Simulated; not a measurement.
Calculated with an electronic-structure code: Rb2NbF6, relaxation

Run with:

```bash
dft run input.yaml --threads 2 --pin off --max-ram 4096MiB --backend cpu --events-out ev --progress --plain --runs-dir out
```

The input file (plane waves):

```yaml
crystal:
  lattice:
    - [3.080605, 5.333941, 0.001668]
    - [-3.083368, 5.335537, 0.00095]
    - [0.000567, 0.001195, 4.872814]
  atoms:
    - { symbol: Nb, position: [0.960555, 0.023918, 0.998386], spin: 1.0 }
    - { symbol: F, position: [0.156844, 0.678578, 0.207552] }
    - { symbol: F, position: [0.174236, 0.130462, 0.190031] }
    - { symbol: F, position: [0.708225, 0.148916, 0.218773] }
    - { symbol: F, position: [0.840346, 0.305797, 0.792614] }
    - { symbol: F, position: [0.31739, 0.852091, 0.803282] }
    - { symbol: F, position: [0.828671, 0.853212, 0.76046] }
    - { symbol: Rb, position: [0.317132, 0.331272, 0.676095] }
    - { symbol: Rb, position: [0.647535, 0.675489, 0.320558] }
kpoints:
  mp_grid: { grid: [4, 4, 4], shift: [0.0, 0.0, 0.5] }
magnetization:
  spin_polarized: true
scf:
  occupations: { method: fermi_dirac }
  lower_state_search: "off"
hamiltonian:
  pseudopotentials: { kind: paw }
  xc: pbe
basis:
  ecutwfc: 420
  fft_grid_basis: typed
relax:
  max_steps: 40
  cell: { p_target: 20.0 }
  f_tol: 0.03
output:
  forces: true
  stress: true
  eigenvalues: true
  populations: true
  elf: true
  write_potential: true
  volumetric_format: npy
  dos:
    e_range: [-12, 8]
    de: 0.05
    projected: { site_lists: { F: [F], Nb: [Nb], Rb: [Rb] } }
  bader: false
checkpoint:
  read: saved_state
```

Origin of the cell: a strained cell with displaced atoms, so it need not be a known compound.

The smearing width isn't typed, so it takes its default of 0.1 eV.

The saved state is a converged single point of the same cell, with its larger moments on Nb1 up.

Steps («new basis» is an SCF on plane waves selected anew at the same cell):

| step | ΔH (meV/atom) | max force component (eV/Å) | P (GPa) | volume (Å³) | SCF iterations | step was |
| --- | --- | --- | --- | --- | --- | --- |
| 1 | 0.0 | 10.033 | 8.07 | 160.23 | 10 | accepted |
| 2 | -371.2 | 4.517 | 10.75 | 139.11 | 12 | accepted |
| 3 | -531.0 | 1.373 | 20.28 | 120.47 | 12 | accepted |
| 4 | -554.0 | 0.384 | 19.04 | 116.69 | 11 | accepted |
| 5 | -559.5 | 0.038 | 20.04 | 116.69 | 10 | accepted |
| 6 | -559.6 | 0.004 | 19.98 | 116.84 | 10 | accepted |
| 7 | -559.6 | 0.003 | 20.00 | 116.80 | 10 | accepted |
| 8 | -556.7 | 0.003 | 19.45 | 116.80 | 9 | new basis |
| 9 | -557.1 | 0.005 | 20.10 | 116.20 | 8 | accepted |
| 10 | -557.0 | 0.000 | 20.00 | 116.28 | 7 | accepted |
| 11 | -556.8 | 0.000 | 19.97 | 116.28 | 6 | new basis |

Before:

Space group P1 (No. 1); the run's cell has a = 6.160 Å, b = 6.162 Å, c = 4.873 Å, α = 89.98°, β = 89.97°, γ = 60.03°. Shortest distances: F–Nb 1.72 Å, F–F 2.40 Å, F–Rb 2.87 Å.

After:

Space group P-3m1 (No. 164); the run's cell has a = 5.588 Å, b = 5.589 Å, c = 4.300 Å, α = 90.00°, β = 90.00°, γ = 60.00°. Shortest distances: F–Nb 1.96 Å, F–Rb 2.61 Å, F–F 2.69 Å, Nb–Rb 3.43 Å.

```yaml
crystal:
  lattice:
    - [2.79356, 4.83929, -0.00018]
    - [-2.79436, 4.83975, 0.00006]
    - [-0.00018, -0.00003, 4.29990]
  atoms:
    - { symbol: Nb, position: [0.99455, 0.99997, 0.99642] }
    - { symbol: F, position: [0.16401, 0.66106, 0.24487] }
    - { symbol: F, position: [0.16400, 0.16941, 0.24488] }
    - { symbol: F, position: [0.65569, 0.16940, 0.24493] }
    - { symbol: F, position: [0.82509, 0.33888, 0.74796] }
    - { symbol: F, position: [0.33341, 0.83054, 0.74790] }
    - { symbol: F, position: [0.82509, 0.83053, 0.74795] }
    - { symbol: Rb, position: [0.32786, 0.33332, 0.72750] }
    - { symbol: Rb, position: [0.66124, 0.66662, 0.26534] }
```

```yaml
Enthalpy_lowered_by: 556.8 meV/atom
Volume_change: -27.43 %
Final_pressure: 19.97 GPa
Relaxation_steps_listed: 11
Site_moments_at_the_end_small_spheres_which_read_low: Nb1 +0.5 μB
Total_moment: 1.00 μB
```

Caveats: the given cell is far from equilibrium, with atoms too close or a volume far off; the k mesh is coarse if the cell is a metal; the magnetic state was chosen at the start cell and may not be the lowest after relaxing.

Time: 6.7 min on 2 threads of Arm Neoverse V1, with other jobs on the host, peak memory 0.65 GiB, from a saved density.
